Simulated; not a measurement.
**AgAt (space group F-43m, from a cell of AgI)**

Level of theory: DFT, PBEsol, scalar-relativistic, no spin polarisation; plane waves to 600 eV with PAW datasets, Γ-centred 8×8×8 mesh, 0.05 eV Gaussian smearing; PAW files: the program's generated set soft_2.

```yaml
crystal:
  lattice:
    - [0.00000, 3.31878, 3.31878]
    - [3.31878, 0.00000, 3.31878]
    - [3.31878, 3.31878, 0.00000]
  atoms:
    - { symbol: Ag, position: [0.00000, 0.00000, 0.00000] }
    - { symbol: At, position: [0.75000, 0.75000, 0.75000] }
```

This is a trial structure made by placing the elements on a prototype's sites, so it needn't be the stable form.

Cell and atoms are those of this level's equilibrium.

The cell has space group F-43m (read at 0.01 Å). In it the stress is 0.00, 0.00, 0.00, 0.00, 0.00, 0.00 GPa and the largest force component 0.000 eV/Å. Each change below starts from this cell, without further relaxation. Stress is in GPa, positive in compression, in the order xx, yy, zz, yz, xz, xy; energies are counted from the cell above.

Task: What happens when atom 2 (At) is moved by 0.05 Å along z?

Result: The energy changes by 3.1 meV per cell, and the force on it along the shift is -0.125 eV/Å (−F/u = 2.49 eV/Å²). Stress: 0.04, 0.04, 0.01, 0.00, 0.00, 0.47. The gap on the mesh goes from 0.29 eV to 0.28 eV.
```
atom  Fx (eV/Å)     Fy      Fz
 Ag1      0.000  0.000   0.124
 At2      0.000  0.000  -0.125
```
In a harmonic crystal the energy would rise by −½F·u = ½ × 2.49 × 0.05² eV = 3.1 meV, which matches.

Task: What stress follows from an engineering strain of 3 % in xy, atoms carried along?

Result: 0.05, 0.05, 0.05, 0.00, 0.00, -0.74 GPa; the energy changes by 5.1 meV per cell. The gap on the mesh goes from 0.29 eV to 0.26 eV.
```tsv
atom	Fx (eV/Å)	Fy	Fz
Ag1	0.000	0.000	-0.129
At2	0.000	0.000	0.129
```
The change of the stress over the strain gives a clamped-atom stiffness of about 25 GPa for this component.
In a harmonic crystal the energy would rise by V(½Cε² − σ₀ε), with σ₀ the stress of the unstrained cell, = 5.1 meV, which matches.

Scalar-relativistic only: spin–orbit splittings of the heavy atoms' levels are missing. The cutoff lies a little under the one recommended for one of the datasets. Spin–orbit coupling shifts the heavy anion's p levels by more than this gap and may close it.

Run times: 3 timed runs behind this (PBEsol single point; inputs of 2 atoms) needed 7.3 to 12 s of wall time each, on 4 threads (processor not recorded). The program was a development build.
